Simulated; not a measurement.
C:
```yaml
crystal:
  lattice:
    - [1.25382, 0.72389, 6.22472]
    - [-1.25382, 0.72389, 6.22472]
    - [0.00000, -1.44778, 6.22472]
  atoms:
    - { symbol: C, position: [0.73564, 0.73564, 0.73564] }
    - { symbol: C, position: [0.81936, 0.81936, 0.81936] }
    - { symbol: C, position: [0.18064, 0.18064, 0.18064] }
    - { symbol: C, position: [0.26436, 0.26436, 0.26436] }
    - { symbol: C, position: [0.95880, 0.95880, 0.95880] }
    - { symbol: C, position: [0.04120, 0.04120, 0.04120] }
```

Relaxed with r²SCAN. Special points in fractions of this cell's reciprocal vectors: Γ (0.000, 0.000, 0.000); T (0.500, 0.500, 0.500); H2 (0.824, 0.176, 0.500); H0 (0.500, -0.176, 0.176); L (0.500, 0.000, 0.000); S0 (0.338, -0.338, 0.000); S2 (0.662, 0.000, 0.338); F (0.500, 0.000, 0.500).

Task: List the band energies nearest the valence-band maximum at these points for r²SCAN (plane waves, PAW).

Result: In eV from the valence-band maximum; about four levels below and three above (degenerate sets whole), none deeper than 8.9 eV; points with the same levels are listed once.

```
k                         below                above
--  ---------------------------  -------------------
Γ   -2.57 -2.57 -0.33 0.00 0.00       5.46 5.46 5.72
T       -1.17 -1.17 -1.05 -1.05  6.57 6.57 7.01 7.01
H2      -8.19 -7.10 -5.54 -4.78       5.21 7.83 9.58
L       -6.14 -6.06 -4.58 -3.22       5.47 5.52 5.99
S0      -8.30 -6.82 -5.76 -4.76       5.18 8.03 8.64
F       -6.22 -4.42 -4.37 -4.19       4.81 6.52 7.37
```

Space group R-3m. The start of the workflow was typed in or built on a structure type; the Crystallography Open Database files this formula in space group No. 166, but the cells were not matched. It is not the phase usual at ambient conditions (space group No. 194, 227). The cell was relaxed with r²SCAN under the symmetry of its start; its stability against distortions is not shown here.

Potentials: the later of the program's two PAW sets.
